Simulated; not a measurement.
# PaPb (NaTl-type structure)

Method: PBEsol, scalar-relativistic; collinear spin; PAW, 420 eV, Γ-centred 8×8×8 mesh, 0.05 eV Gaussian smearing; PAW files: the program's generated set soft_2.

```
Pa Pb
1.0
     0.00000    3.75428    3.75428
     3.75428    0.00000    3.75428
     3.75428    3.75428    0.00000
Pa Pb
2 2
Direct
  0.75000 0.75000 0.75000
  0.50000 0.50000 0.50000
  0.00000 0.00000 0.00000
  0.25000 0.25000 0.25000
```

The structure was built from a prototype; whether the compound forms in it isn't claimed.

Magnetic state: ferromagnetic, site spin moments Pa 0.80 μB.

The cell above was scaled in volume, its shape and atoms being fixed by the lattice's symmetry. Energies are counted from the cell above.

The cell is relaxed to zero pressure at this level.

| V (Å³/atom) | ΔE (meV/atom) | P from the stress (GPa) |
| --- | --- | --- |
| 25.399 | 11.77 | 3.59 |
| 25.928 | 2.92 | 1.72 |
| 26.458 | 0.00 | 0.03 |
| 26.987 | 2.46 | -1.50 |
| 27.516 | 9.73 | -2.86 |

**Question.** Do the energies and the pressures agree? Compare −ΔE/ΔV between neighbouring points (1 meV/Å³ = 0.1602 GPa) with the mean of their pressures.

**Answer.** 
| interval (Å³/atom) | −ΔE/ΔV (GPa) | mean P (GPa) |
| --- | --- | --- |
| 25.40 to 25.93 | 2.7 | 2.7 |
| 25.93 to 26.46 | 0.9 | 0.9 |
| 26.46 to 26.99 | -0.7 | -0.7 |
| 26.99 to 27.52 | -2.2 | -2.2 |
They differ by 0.02 GPa at most.

**Question.** What do the two routes give for V0, B0 and B0′?

**Answer.** A third-order Birch–Murnaghan fit of the energies: V0 = 26.47 Å³/atom, B0 = 81 GPa, B0′ = 4.2. A polynomial of P in ln V, with B = −dP/d ln V at P = 0: V0 = 26.47 Å³/atom, B0 = 80 GPa, B0′ = 4.2.

The largest spin moment goes from 0.71 to 0.85 μB along the curve.

B0·V0 = 80.8 GPa × 26.47 Å³ = 13.36 eV/atom sets the scale: near the minimum ΔE ≈ ½ B0 V0 x², with x = V/V0 − 1, and a pressure of 0.8 GPa squeezes the volume by about 1 %. At the ends of the curve: x = −4.0 % predicts 10.9 meV/atom and the run gives 11.8; x = +3.9 % predicts 10.4 meV/atom and the run gives 9.7. The curve is steeper than the parabola on the compressed side and flatter on the expanded side: the bulk modulus rises with pressure.

The moment grows with the volume: wider spacing narrows the bands, and exchange then polarises them more fully.

These numbers lack spin–orbit coupling. The run wasn't fully tested for a lower electronic state. Site moments are of spin, integrated over atomic spheres. No antiparallel order was tried. The run is a metal.

Time and hardware: 5 of the runs behind this (inputs of 4 atoms) took 12 to 29 s of wall time each (median 13 s), on 4 threads (processor not recorded). The program was a development build.
